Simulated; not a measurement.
An input:

Input:
```yaml
crystal:
  lattice:
    - [-2.0541209683, 2.0541209683, 5.1524489142]
    - [2.0541209683, -2.0541209683, 5.1524489142]
    - [2.0541209683, 2.0541209683, -5.1524489142]
  atoms:
    - { symbol: Y, position: [0.0, 0.0, 0.0] }
    - { symbol: Ge, position: [0.6220024124, 0.6220024124, 0.0] }
    - { symbol: Ge, position: [0.3779975876, 0.3779975876, 0.0] }
    - { symbol: Rh, position: [0.25, 0.75, 0.5] }
    - { symbol: Rh, position: [0.75, 0.25, 0.5] }
kpoints:
  mp_grid: { grid: [14, 14, 14] }
hamiltonian:
  xc: r2scan
  pseudopotentials: { kind: paw }
scf:
  occupations: { method: gaussian, width: 0.05 }
relax:
  f_tol: 0.01
  max_steps: 60
  cell: { stress_tol: 0.015 }
output: { eigenvalues: true }
```

Problem. How many symmetry operations and irreducible k-points will the run report?

Solution. 16 operations, 244 of 2744 k-points.

Problem. With a cutoff of 500 eV, how many plane waves at Γ?

Solution. 2219.

It took very roughly 7 core-minutes on shared server cores.

Space group I4/mmm. The first step of the workflow began from a Materials Project structure, measured or hypothetical; the Crystallography Open Database files this formula in space group No. 139, but the cells were not matched. Whether it is the stable phase at ambient conditions was not checked. The r²SCAN relaxation kept the symmetry of its start; its stability against distortions is not shown here. No spin polarisation was allowed.

Potentials: the later of the program's two PAW sets.

The program is a plane-wave DFT code.
